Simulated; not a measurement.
An input:

Input:
```yaml
crystal:
  lattice:
    - [4.826339955, 0.0, 0.0]
    - [0.0, 4.8284076236, 0.0]
    - [0.0, 0.0, 3.2381685498]
  atoms:
    - { symbol: Sn, position: [0.5, 0.5, 0.5] }
    - { symbol: Sn, position: [0.0, 0.0, 0.0] }
    - { symbol: O, position: [0.3064864661, 0.3066721814, 0.0] }
    - { symbol: O, position: [0.6935135339, 0.6933278186, 0.0] }
    - { symbol: O, position: [0.8064864661, 0.1933278186, 0.5] }
    - { symbol: O, position: [0.1935135339, 0.8066721814, 0.5] }
kpoints:
  mp_grid: { grid: [6, 6, 9] }
basis: { xc_grid: 2 }
hamiltonian:
  xc: pbe
  pseudopotentials: { kind: paw }
scf:
  occupations: { method: gaussian, width: 0.01 }
relax:
  f_tol: 0.01
  max_steps: 60
  cell: { stress_tol: 0.015 }
output: { eigenvalues: true }
```

Question: How many symmetry operations and irreducible k-points will the run report?

Answer: 8 operations, 80 of 324 k-points.

Question: With a cutoff of 420 eV, how many plane waves at Γ?

Answer: 1495.

It took about 50 core-seconds (a rough figure) on shared server cores.

Space group P4_2/mnm (rutile). Symmetry was held in the PBE relaxation. Point labels and valley counts follow the cell and symmetry of the run, lower than the named group. Scalar-relativistic: spin–orbit coupling is off unless named, which matters more the heavier the elements.

Potentials: the later of the program's two PAW sets.

The program is a plane-wave DFT code.
